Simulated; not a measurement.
NiO:
```xyz
4
Lattice="1.4615 0.8438 4.7249 -1.4615 0.8438 4.7249 0.0000 -1.6876 4.7249" Properties=species:S:1:pos:R:3 pbc="T T T"
O      0.0000     0.0000     3.5437
Ni     0.0000     0.0000     0.0000
O      0.0000     0.0000    10.6310
Ni     0.0000     0.0000     7.0873
```
Starting moments (μB, in the order of the atoms O Ni O Ni): 0.0 1.3 0.0 -1.3.

Relaxed with PBEsol. Special points in fractions of this cell's reciprocal vectors: Γ (0.000, 0.000, 0.000); T (0.500, 0.500, 0.500); H2 (0.812, 0.188, 0.500); H0 (0.500, -0.188, 0.188); L (0.500, 0.000, 0.000); S0 (0.344, -0.344, 0.000); S2 (0.656, 0.000, 0.344); F (0.500, 0.000, 0.500).

List the band energies nearest the valence-band maximum at these points for plane-wave PAW PBEsol.

In eV from the valence-band maximum; about four levels below and two above (degenerate sets whole), none deeper than 8.9 eV; … stands for higher levels left out; points with the same levels are listed once.

```csv
k,below,above
Γ ↑,-1.64 -1.64 -0.63 -0.63 -0.30,2.01 2.01 …
T ↑,-0.86 -0.86 -0.70 -0.10 -0.10,1.36 1.36 …
H2 ↑,-0.52 -0.43 -0.24 -0.14,1.39 1.48 …
L ↑,-0.44 -0.31 -0.27 -0.11,1.33 1.39 …
S0 ↑,-0.55 -0.46 -0.24 -0.15,1.41 1.47 …
F ↑,-0.80 -0.42 -0.25 -0.12,2.04 2.10 …
```

Space group R-3m (nearly rock salt). The cell lies within 0.08 Å of space group Fm-3m (rock salt), so the lower symmetry may be a remainder of the relaxation or due to the spin order. The PBEsol relaxation kept the symmetry of its start, as lowered by the spin order. The final state is antiferromagnetic, chosen from 3 collinear starts compared on coarse meshes (ties went to the first, and starts can fall back to one state), not a proven ground state. Textbook magnetic order: antiferromagnetic. No Hubbard U is applied. Point labels and valley counts follow the cell and symmetry of the run, lower than the named group.

Potentials: the later of the program's two PAW sets.
